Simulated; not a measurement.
Na2S (anti-fluorite, Fm-3m) at seven volumes, the unnamed program at the PBE level (PAW), scaled uniformly. One row is withheld.

| V (Å³/atom) | P (GPa) | gap on the k-mesh (eV) |
|---|---|---|
| 21.486 | 3.25 | 2.77 |
| 22.195 | 1.99 | 2.65 |
| 22.903 | 0.92 | 2.55 |
| 23.611 | 0.00 | 2.45 |
| 24.320 | ? | ? |
| 25.028 | -1.45 | 2.26 |
| 25.736 | -2.01 | 2.18 |

Q: Fit the shown pressures and predict the withheld one.

A: P = (3/2)B₀(x^(7/2) − x^(5/2))[1 + (3/4)(B′ − 4)(x − 1)] with x = (V₀/V)^(2/3). Least squares on the six rows gives V₀ = 23.613 Å³/atom, B₀ = 28.1 GPa, B′ = 4.29. At V = 24.320, x = 0.9805 and P = -0.78 GPa. The run itself gave -0.78 GPa.

Q: Do the same for the gap.

A: A parabola in y = ln(V/V₀) gives E_g = 2.45 + (-3.3)y + (2)y² eV; at y = 0.0295 that is 2.35 eV. The run gave 2.35 eV.

Symmetry was held in the PBE relaxation.

Potentials: the later of the program's two PAW sets.
